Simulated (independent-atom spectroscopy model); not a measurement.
Neutron scattering length density of Co₃Sn₂S₂

Material: Co₃Sn₂S₂, density 7.302 g/cm³ (from a cell in the Crystallography Open Database). Calculated from tabulated bound coherent scattering lengths (real part) and cross sections, with absorption scaled as 1/v; nuclear scattering only.

Input settings:

```yaml
task: "neutron"
elements: ["Co", "Sn", "S"]
counts: [3, 2, 2]
density: 7.302   # g/cm^3
wavelength: 2.5   # A
hydrogen: "none present"
```

Wavelength 2.5 Å.

| Item | Value |
| --- | --- |
| Scattering length density | 2.35 × 10⁻⁶ Å⁻² |
| Critical q | 0.0109 Å⁻¹ |
| Absorption coefficient | 1.46 cm⁻¹ |
| Incoherent coefficient | 0.133 cm⁻¹ |
| N × coherent cross section (no crystal structure) | 0.130 cm⁻¹ |
| 1/e length, absorption and incoherent | 6.30 mm |
| X-ray scattering length density at Cu Kα (rₑNΣf₁, Henke) | 53.5 × 10⁻⁶ Å⁻² |
